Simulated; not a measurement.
An input:

Input:
```yaml
crystal:
  lattice:
    - [2.8178937007, 0.0, 0.0]
    - [-1.4089468503, 2.44036753, 0.0]
    - [0.0, 0.0, 9.1706198721]
  atoms:
    - { symbol: Al, position: [0.0, 0.0, 0.0] }
    - { symbol: Al, position: [0.0, 0.0, 0.5] }
    - { symbol: Al, position: [0.3333333333, 0.6666666667, 0.25] }
    - { symbol: Al, position: [0.6666666667, 0.3333333333, 0.75] }
kpoints:
  mp_grid: { grid: [17, 17, 5] }
hamiltonian:
  xc: r2scan
  dispersion: d4
  pseudopotentials: { kind: paw }
scf:
  occupations: { method: gaussian, width: 0.1 }
relax:
  f_tol: 0.01
  max_steps: 60
  cell: { stress_tol: 0.015 }
output: { eigenvalues: true }
```

Q: How many symmetry operations and irreducible k-points will the run report?

A: 24 operations, 99 of 1445 k-points.

Q: With a cutoff of 500 eV, how many plane waves at Γ?

A: 1593.

It took about 25 core-seconds (a rough figure) on shared server cores.

Space group P6_3/mmc (dhcp (α-La type)). The first step of the workflow began from a Materials Project structure, measured or hypothetical; the Crystallography Open Database copy checked does not list it. It is not the phase usual at ambient conditions (space group No. 225). Symmetry was held in the r²SCAN+D4 relaxation; whether a distortion lowers the energy is not shown. The pairwise dispersion correction was not fitted to metals.

Potentials: the later of the program's two PAW sets.

The program is a plane-wave DFT code.
